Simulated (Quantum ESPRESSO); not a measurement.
```
CELL_PARAMETERS angstrom
      5.37484     0.00000     0.00000
     -2.68742     4.65475     0.00000
      0.00000     0.00000     4.86527
ATOMIC_POSITIONS crystal
  Rb 0.66667 0.33333 0.00000
  Sr 0.00000 0.00000 0.50000
  C  0.33333 0.66667 0.50000
  O  0.47335 0.94670 0.50000
  O  0.47335 0.52665 0.50000
  O  0.05330 0.52665 0.50000
  F  0.00000 0.00000 0.00000
```
The cell comes from the Materials Project (a computed structure). It is RbSrCO3F in P-6m2; whether this form has been observed was not checked. Stability against distortions was not tested. Forces on the atoms reach 0.34 eV/Å at this level.

With PBE (a modified build of Quantum ESPRESSO; gradients by PAW reconstruction on its ground state; JTH PAW datasets, 22.5 Ha):

| quantity | PBE |
|---|---|
| Vzz Rb (a.u.) | -0.426 |
| Vzz Sr (a.u.) | -0.147 |

Cores are frozen. Against all-electron runs on small test molecules, this scheme's |Vzz| missed by +9 % on C, −2 to +6 % on O, −6 to +4 % (−29 % in KF) on F. Rb, Sr had no test against all-electron runs. The structure is static (0 K, no zero-point motion).

**Question.** What does the LDA, on its own JTH datasets and the same geometry, give?

**Answer.** 
| quantity | LDA | LDA − PBE |
|---|---|---|
| Vzz Rb (a.u.) | -0.406 | +0.020 |
| Vzz Sr (a.u.) | -0.131 | +0.016 |

As single numbers, gradients under 0.02 a.u. lie near what cutoff and mesh leave (some 0.003 a.u. in our sweeps).
